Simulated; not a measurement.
## How far is this BeP₂ from the hull?

Level of theory: DFT PBE, scalar-relativistic, plane waves, PAW. Settings: cutoff 420 eV, Γ-centred meshes spaced at most about 0.3 Å⁻¹, and about 0.25 Å⁻¹ or finer for metals (2π included), Gaussian smearing. No spin polarisation.

The zero of energy is the elements' standard structures at the same level; no fitted shifts are applied. The references include black phosphorus.

Temperature and zero-point effects are left out. The reference form of P is held partly by dispersion forces, which this level lacks.

The competitors are the elements and 2 reference phases of this chemical system (from databases or known types: Be3P2, BeP2), relaxed at the same level; other known phases may be missing.

The candidate was reached from: CaHg2 type (P6/mmm).

```cif
data_structure
_symmetry_space_group_name_H-M 'P6/mmm'
_symmetry_Int_Tables_number 191
_cell_length_a 4.3132
_cell_length_b 4.3132
_cell_length_c 2.3775
_cell_angle_alpha 90.000
_cell_angle_beta 90.000
_cell_angle_gamma 120.000
_cell_volume 38.30
loop_
_atom_site_label
_atom_site_type_symbol
_atom_site_symmetry_multiplicity
_atom_site_Wyckoff_symbol
_atom_site_fract_x
_atom_site_fract_y
_atom_site_fract_z
_atom_site_occupancy
Be1 Be 1 a 0.00000 0.00000 0.00000 1
P1 P 2 d 0.33333 0.66667 0.50000 1
```

Question: Where does it stand against these competitors?

Answer: Not the lowest form: another structure of the same formula lies lower. Its formation energy is 0.609 eV/atom. The lowest competing phase at this composition is this:

| phase | space group | source | share of atoms | ΔE_f (eV/atom) |
| --- | --- | --- | --- | --- |
| BeP2 | C2/c (No. 15) | Materials Project | 1.0000 | -0.350 |

The candidate lies 0.96 eV/atom above this phase. The candidate matches no cell in the subsets of the Crystallography Open Database and the Materials Project at hand. The margin is far too high for a likely synthesis. It holds P–P bonds in all directions (shortest 2.38 Å).
